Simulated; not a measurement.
Ti₃N₂O₂:
```yaml
crystal:
  lattice:
    - [3.00598, 0.00000, 0.00000]
    - [-1.50299, 2.60326, 0.00000]
    - [0.00000, 0.00000, 40.00000]
  atoms:
    - { symbol: O, position: [0.00000, 0.00000, 0.41483] }
    - { symbol: Ti, position: [0.33333, 0.66667, 0.43814] }
    - { symbol: N, position: [0.66667, 0.33333, 0.46900] }
    - { symbol: Ti, position: [0.00000, 0.00000, 0.50000] }
    - { symbol: N, position: [0.33333, 0.66667, 0.53100] }
    - { symbol: Ti, position: [0.66667, 0.33333, 0.56186] }
    - { symbol: O, position: [0.00000, 0.00000, 0.58517] }
```
Free-standing layer in the xy plane with vacuum along z and no interaction between images.

Relaxed with PBE.

### Question
All from plane-wave PAW PBE, unless another level is named. Give the electronic character.

### Answer
metallic.

### Question
What about the work function?

### Answer
5.50 eV.

Space group P-3m1 (M3X2T2 MXene-type). The layer was typed in or built on a layer type; whether it exists free-standing was not checked. The PBE relaxation kept the symmetry of its start; whether a distortion lowers the energy is not shown. The run is not spin-polarised. Without spin polarisation and U, an open-shell compound can come out a false metal.

Potentials: the later of the program's two PAW sets.
